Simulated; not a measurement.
From formation energies to a reaction energy: Ta2AlN3

Theory: DFT PBE, scalar-relativistic, plane waves, PAW. All cells share a 420 eV cutoff and Γ-centred k meshes spaced at most about 0.3 Å⁻¹ (about 0.25 or finer for metals, 2π included). No spin polarisation.

The zero of energy is the elements' standard structures at the same level (N₂ as a molecule); no fitted shifts are applied.

These are static total energies at zero pressure. Spin–orbit coupling, which can matter for Ta, is left out.

A trial structure of Ta2AlN3 (reached from: Ta and Al ordered on rock salt sites; relaxed: space group P-3m1 (No. 164), a = 2.941 Å, c = 8.052 Å) has a formation energy of -0.904 eV/atom. At its composition the lowest mixture among the elements and 10 reference phases computed alike (others may be missing) consists of these:

| phase | source | ΔE_f (eV/atom) |
| --- | --- | --- |
| AlN (P6_3mc) | COD | -1.368 |
| TaN (P-62m) | Materials Project | -1.164 |

Q: Write the balanced decomposition and find its energy per atom, per formula unit and per mole of formula units.

A: Balancing Ta, Al and N gives Ta2AlN3 → AlN + 2 TaN. The left side holds 6 atoms, and the products take 2/6 (AlN) and 4/6 (TaN) of them. The mixture therefore lies at 2/6 × (-1.368) + 4/6 × (-1.164) = -1.232 eV/atom. The reaction energy is -1.232 − (-0.904) = -0.328 eV/atom. Times 6 atoms that is -1.968 eV per Ta2AlN3, and times 96.485 it is -190 kJ per mole of Ta2AlN3. Decomposition is downhill, so the trial structure is unstable against this mixture.
